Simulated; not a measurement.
ZrN (rock salt)

```xyz
2
Lattice="0.0000 2.2931 2.2931 2.2931 0.0000 2.2931 2.2931 2.2931 0.0000" Properties=species:S:1:pos:R:3 pbc="T T T"
N      0.0000     0.0000     0.0000
Zr     2.2931     2.2931     2.2931
```

This relaxed cell (volume V₀) is scaled evenly in all directions, its shape held. Symmetry pins the atoms to their sites.

The numbers are results of r2SCAN (plane waves to 500 eV, PAW, scalar-relativistic), not measurements. k mesh 18×18×18 (Γ-centred), Fermi-Dirac smearing 0.05 eV. Compression counts positive. ZrN is run without spin polarisation. ZrN was relaxed with its symmetry unable to fall.

At one point of the scan the stress tensor (GPa) is:

```
  -28.3      0.0      0.0
    0.0    -28.3      0.0
    0.0      0.0    -28.3
```

**Question.** Which point is it?
A) V/V₀ = 1.096
B) V/V₀ = 1.160
C) V/V₀ = 1.032
D) V/V₀ = 1.064

**Answer.** B, V/V₀ = 1.160

(Under strain, the slope of the energy per volume gives the stress and its curvature an elastic modulus.)
